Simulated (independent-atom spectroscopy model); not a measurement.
Simulated ion backscattering from a thin film (Rutherford cross sections with L'Ecuyer screening, mean atomic weights, no energy loss or resonances); ideal resolution, and atoms about as light as the ion give no peak. Conditions: 3 MeV ⁷Li ions, scattering angle 150°.

Q: Which composition gives this spectrum?

| energy (keV) | relative intensity |
| --- | --- |
| 1983 | 3.8 |
| 2353 | 30.6 |
| 2388 | 44.4 |
| 2443 | 100.0 |

In this model the signal per atom, relative to the largest, is 0.308 for the peak at 1983, 0.816 for the peak at 2353, 0.887 for the peak at 2388, 1.00 for the peak at 2443.

A. In₄CuAg₃Te₈
B. In₂Cu₃Ag₃Te₁₆
C. In₂CuAgTe₄
D. In₄Cu₃AgTe₈

A: A. Assignments: 1983 Cu, 2353 Ag, 2388 In, 2443 Te. Intensity over signal per atom gives Cu 3.8/0.308 ≈ 12, Ag 30.6/0.816 ≈ 38, In 44.4/0.887 ≈ 50, Te 100.0/1.00 ≈ 100, in the ratio 1 : 3 : 4 : 8.
